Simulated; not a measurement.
**PbCl₃: field gradients at two levels of theory**

Cell: an entry of the Crystallography Open Database (COD), ions relaxed with PBE at fixed cell.

Space group P6_3/mmc (No. 194); a = 8.3732, c = 13.9808 Å, γ = 120.00°.

| site | Wyckoff | site symmetry | x | y | z |
| --- | --- | --- | --- | --- | --- |
| Pb | 4f | 3m. | 0.3333 | 0.6667 | 0.3907 |
| Cl5 | 6h | mm2 | 0.1979 | 0.8021 | 0.2500 |
| Cl11 | 6g | .2/m. | 0.5000 | 0.0000 | 0.5000 |

One atom of each set is listed.

First run. All values are calculated (DFT, PBE, plane waves and PAW, scalar-relativistic, 420 eV cutoff, Γ-centred 5×5×3 k-points, Fermi–Dirac smearing 0.05 eV), not measured.

```tsv
site	V_zz (10²¹ V/m²)	η
Pb	-10.95	0.00
Cl5	-16.06	0.89
Cl11	27.7	0.03
```

Second run. The same atoms and settings, except that the functional is LDA.

Problem. What does the second run give?

Solution. 

```tsv
site	V_zz	η	change of V_zz
Pb	-10.79	0.00	+0.16
Cl5	-16.25	0.92	-0.19
Cl11	27.9	0.03	+0.20
```

The largest change of V_zz is on Cl11, from 27.7 to 27.9. The whole tensor moves most on Cl5, by 0.41 along its most changed direction. In per cent, |V_zz| changes by -2 on Pb, +1 on Cl (all sites that start above 2).

The run finds no gap above 0.1 eV (a metal, or nearly one), so the gradients can move by 10 % or more with the k-mesh. Spin–orbit coupling is left out, which by the program's warning shifts gradients at and beside heavy atoms such as Pb by some per cent, and by up to a factor of two.
For the second run: The largest force is 0.5 eV/Å, so the atoms aren't at the calculated equilibrium and relaxing them would move these values.

Time and hardware: of two timed runs behind this (inputs of 16 atoms), the shorter needed 72 s of wall time and the longer 3 min, on one thread of Arm Neoverse V2. Launch command: `dft run input.yaml --threads 1 --pin off --max-ram 3072MiB --backend cpu --events-out ev --progress --plain --runs-dir out`. The hosts were shared, so the times are rough. The program was a development build.
